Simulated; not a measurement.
The lowest calculated structure of GaAs and denser ones, each relaxed at zero pressure. Method: PBEsol (plane waves to 420 eV, PAW, scalar-relativistic).

```tsv
structure	E − E(first row) (eV/atom)	V (Å³/atom)
F-43m, cF8, zinc blende type	0	22.65
Immm, oI4	0.30	18.26
I-4m2, tI4	0.29	18.29
Pa-3, cP16	0.12	20.77
Fm-3m, cF8, rock salt type	0.27	18.64
P6₂22, hP6	0.16	20.47
```

Q: Estimate from H = E + PV, with the volumes held at these values, the pressure at which each denser structure becomes favourable. Which of these comes first?

A: The enthalpies cross at P = ΔE / (−ΔV); 1 eV/Å³ is 160.2 GPa.
- Pa-3, cP16: 0.12 / (22.65 − 20.77) × 160.2 ≈ 10 GPa
- I-4m2, tI4: 0.29 / (22.65 − 18.29) × 160.2 ≈ 11 GPa
- Fm-3m, cF8, rock salt type: 0.27 / (22.65 − 18.64) × 160.2 ≈ 11 GPa
- Immm, oI4: 0.30 / (22.65 − 18.26) × 160.2 ≈ 11 GPa
- P6₂22, hP6: 0.16 / (22.65 − 20.47) × 160.2 ≈ 12 GPa

The estimate cannot separate Pa-3, cP16 and I-4m2, tI4 and Fm-3m, cF8, rock salt type and Immm, oI4 and P6₂22, hP6, near 10 GPa. This leaves out the compression of both phases, so the common tangent of the full E(V) curves can lie elsewhere, the more so the higher the pressure; energy differences of these cells are good to about 0.01 eV/atom.

Measured, GaAs leaves this structure for a Cmcm phase near 15 GPa (as listed in arXiv:1906.07825). No row of this table was matched to that structure.

 1 generated cell of layers, chains or molecules, poorly bound without dispersion, is left out. Each run could gain symmetry but not lose that of its start, so entries can be saddle points. From databases, or of a type measured for this composition: F-43m, cF8, zinc blende type; I-4m2, tI4; Pa-3, cP16; the others are generated cells (placed on structure types, drawn at random, substituted or restacked) that were not matched to a known phase here. Static energies at zero pressure. No spin polarisation in the result. Gaps of cells over 8 atoms come from the SCF mesh and high-symmetry points alone.
